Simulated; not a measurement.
The relaxed structure here is a generated cell of Hf: the first start was made by placing the elements on the sites of a structure type, and the end was not matched to a known phase here, so it may be hypothetical. Known forms of Hf include space group No. 194.

A relaxed structure of Hf. These are PBE (plane waves to 420 eV, PAW, scalar-relativistic) values and carry that method's errors.

```xyz
3
Lattice="1.5985 0.9229 7.6594 -1.5985 0.9229 7.6594 0.0000 -1.8458 7.6594" Properties=species:S:1:pos:R:3 pbc="T T T"
Hf     0.0000     0.0000     0.0000
Hf     0.0000     0.0000     5.1151
Hf     0.0000     0.0000    17.8631
```

**Question.** Determine the symmetry and give the standard cell with its independent sites.

**Answer.** Space group R-3m, hexagonal axes (No. 166); a = b = 3.197 Å, c = 22.978 Å, α = β = 90.00°, γ = 120.00°

| atom | site | symmetry | x | y | z |
|---|---|---|---|---|---|
| Hf | 3a | -3m | 0.0000 | 0.0000 | 0.0000 |
| Hf | 6c | 3m | 0.0000 | 0.0000 | 0.2226 |

This is the AFLOW prototype A_hR3_166_ac (C19, as in Sm).

**Question.** Give the shortest distances between elements (the closest pairs, up to four, under 3.6 Å).

**Answer.** Hf–Hf 3.14 Å.

```yaml
volume_per_atom: 22.60 Å³
band_gap: zero (metallic)
Density of states at the Fermi level: about 1.0 states/eV/atom (0.05 eV Fermi–Dirac broadening, 17×17×17 k-mesh)
```

No spin polarisation in the result.

The run could not lose the symmetry of its start; a randomly shaken copy of 6 atoms returns to this structure.
